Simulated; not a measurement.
Gd₂O₃:
```
CELL_PARAMETERS angstrom
      6.65438     1.85129     0.00000
     -6.65438     1.85129     0.00000
     -3.08063     0.00000     5.61575
ATOMIC_POSITIONS crystal
  Gd 0.62622 0.37378 0.95924
  Gd 0.37378 0.62622 0.04076
  O  0.75000 0.25000 0.75000
  O  0.42724 0.57276 0.76056
  O  0.57276 0.42724 0.23944
  Gd 0.12622 0.87378 0.45924
  Gd 0.87378 0.12622 0.54076
  O  0.25000 0.75000 0.25000
  O  0.92724 0.07276 0.26056
  O  0.07276 0.92724 0.73944
```
The run is spin-polarised.

This is the PBEsol-relaxed structure.

Task: All from DFT-PBEsol with PAW potentials, unless another level is named. Give the magnetic order.

Result: antiferromagnetic.

Space group C2/m for the relaxed cell above; P-3m1 for the starting cell, before the spin order lowered the symmetry. The workflow started from a Materials Project entry (that database holds measured and hypothetical structures alike); the Crystallography Open Database copy checked does not list it. COD files the formula under space group No. 199, 206, so this cell is another polymorph or a model. Its standing as an ambient phase is unchecked. The cell was relaxed with PBEsol under the symmetry of its start, as lowered by the spin order; its stability against distortions is not shown here. Spin order of the final state: antiferromagnetic, chosen from 5 collinear starts compared on coarse meshes (ties went to the first, and starts can fall back to one state), not a proven ground state. The 4f shell is in the valence, and the state reached may lie above the lowest one. No Hubbard U is applied. Scalar-relativistic: spin–orbit coupling is off unless named, which matters more the heavier the elements.

Potentials: the later of the program's two PAW sets.
